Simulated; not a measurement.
Input and command of a plane-wave DFT calculation:

```yaml
crystal:
  lattice:
    - [0.0, 2.9376270827, 2.9376270827]
    - [2.9376270827, 0.0, 2.9376270827]
    - [2.9376270827, 2.9376270827, 0.0]
  atoms:
    - { symbol: Bi, position: [0.75, 0.75, 0.75] }
    - { symbol: Bi, position: [0.25, 0.25, 0.25] }
    - { symbol: Bi, position: [0.5, 0.5, 0.5] }
    - { symbol: Si, position: [0.0, 0.0, 0.0] }
basis:
  ecutwfc: 420
kpoints:
  mp_grid: { grid: [6, 6, 6] }
hamiltonian:
  xc: pbesol
scf:
  occupations: { method: gaussian, width: 0.1 }
output:
  forces: true
  stress: true
  eigenvalues: true
```

```bash
dft run input.yaml --threads 1 --pin off --max-ram 2560MiB --backend cpu --events-out ev --progress --plain --runs-dir out
```

Processor: Intel(R) Xeon(R) 6975P-C (Granite Rapids), 1 thread, on a host shared with other jobs.

Problem. Estimate time, memory and problem size.

Solution. About 0.97 s on 1 thread of Intel(R) Xeon(R) 6975P-C (Granite Rapids), on a shared host, peak memory 0.37 GiB. It solves 30 bands at 16 k points (the mesh reduced by the symmetry that the task leaves, which can be less than the crystal's) with about 965 plane waves, in 6 SCF iterations.
